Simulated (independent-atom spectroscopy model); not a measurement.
**Ion backscattering of Cs₂SnTe₄**

Material: Cs₂SnTe₄, density 4.856 g/cm³ (from a DFT-relaxed cell). Calculated for a thin film: kinematic factor at the mean atomic weight, Rutherford cross section in the laboratory frame with L'Ecuyer screening, area = atoms × cross section. Energy loss, isotope splitting and nuclear resonances are left out, resolution is ideal, and atoms about as light as the ion give no peak.

Conditions: 0.1 MeV ¹H ions, scattering angle 150°.

```
energy (keV)  assignment  relative intensity  kinematic factor  cross section (b/sr)
        96.9          Sn                23.2            0.9688                   338
        97.1          Te               100.0            0.9710                   364
        97.2          Cs                55.5            0.9721                   404
```

Task: How do the shares of the listed intensity compare with the atomic fractions?

Result: Te: 56.0 % of the intensity, 57.1 % of the atoms; Cs: 31.0 % of the intensity, 28.6 % of the atoms; Sn: 13.0 % of the intensity, 14.3 % of the atoms. The Rutherford cross section grows roughly as Z².
